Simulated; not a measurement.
## From a trial cell to the properties of CmBi in the zincblende structure

Level of theory: DFT, PBE+U (U_eff = 4 eV on Cm 5f), scalar-relativistic, collinear spin; plane waves to 420 eV with PAW datasets, 6×6×3 k-mesh, Gaussian smearing of 0.05 eV. The datasets are the program's generated set soft_2.

This is a trial structure: such lanthanide and actinide compounds mostly take the rock-salt structure.

Starting cell:

```
CELL_PARAMETERS angstrom
0.00000 3.60487 3.60487
3.60487 0.00000 3.60487
3.60487 3.60487 0.00000
ATOMIC_POSITIONS crystal
Cm 0.00000 0.00000 0.00000
Bi 0.25000 0.25000 0.25000
```

Moments typed, the run going on from the state of an earlier one (μB, in the order of the atoms): 7.0, 0.0.

The first steps of the search for zero pressure:

| run | level | k-mesh | kind | V (Å³/atom) | P (GPa) | gap on the mesh (eV) | largest moment (μB) |
| --- | --- | --- | --- | --- | --- | --- | --- |
| 1 | PBE+U | 6×6×6 | fixed cell | 46.85 | 0.5 | 1.08 | 6.93 |
| 2 | PBE+U | 6×6×6 | fixed cell | 47.03 | 0.4 | 1.08 | 6.93 |

(1) At which volume does PBE+U reach zero pressure?

Answer:

(1) 47.61 Å³/atom, about 1.6 % over the start.

The steps that followed:

| run | level | k-mesh | kind | V (Å³/atom) | P (GPa) | E − E(final) (meV/atom) | gap on the mesh (eV) | largest moment (μB) |
| --- | --- | --- | --- | --- | --- | --- | --- | --- |
| 3 | PBE+U | 6×6×6 | fixed cell | 47.61 | 0.0 | 11.1 | 1.10 | 6.94 |
| 4 | PBE+U | 6×6×3 | shape and atoms relaxed, volume fixed, new magnetic order | 47.61 | 0.0 | 0.0 | 0.98 | 7.00 |

Cell and atoms are those of this level's equilibrium.

The final structure (symmetry read at 0.01 Å). The structure is cubic, space group F-43m (No. 216). Conventional cell: a = 7.249 Å, b = 7.249 Å, c = 7.249 Å, α = 90.00°, β = 90.00°, γ = 90.00°. Cm (site symmetry -43m) is surrounded by 4 Bi at 3.14 Å. Bi (site symmetry -43m) is surrounded by 4 Cm at 3.14 Å. (Shells end 15 % past the nearest neighbour.)

Of 6 converged starts of the open shells, 6 reached the lowest state found. Among 5 magnetic starts the lowest energy, to 0.5 meV/atom, came from: antiferromagnetic, doubled cell, propagation vector (0, 1/2, 1/2). The next state (antiferromagnetic, doubled cell, propagation vector (0, 0, 1/2)) lies 3.2 meV/atom higher. At the final geometry the gap, band path included, is 0.98 eV and the site spin moments are Cm 7.00, -7.00 μB. The equation of state gives B0 = 31 GPa and B0′ = 4.2. The runs in the table took roughly 2.1 core-minutes.

**Why it comes out so.**

Formal charges Cm³⁺, Bi³⁻ leave Cm³⁺ with an open 5f⁷ shell. A part-filled shell gives a gap only if something splits it: here on each such atom exchange fills one spin channel and leaves the other empty, so the half-filled shell acts almost as a closed one, and the gap is 0.98 eV.

Hund's first rule gives Cm³⁺ with 7 f electrons 7 unpaired spins, a spin moment of 7 μB; the run has 7.00 μB on Cm (atomic spheres) and 7.05 f electrons on orthogonalised orbitals. The moment is close to the ion's, so in this run the shell is localised and nearly fully polarised.

Bader charges against formal ones: Cm +1.36 (+3), Bi −1.36 (−3). The cations give up 45 % of the formal charge; Bader charges stay under formal ones because the anions' density reaches into the cations' basins, the more so the higher the formal charge and the softer the anion.

Scalar-relativistic only: spin–orbit splittings of the heavy atoms' levels are missing. The run wasn't fully tested for a lower electronic state. Site moments are of spin, integrated over atomic spheres.
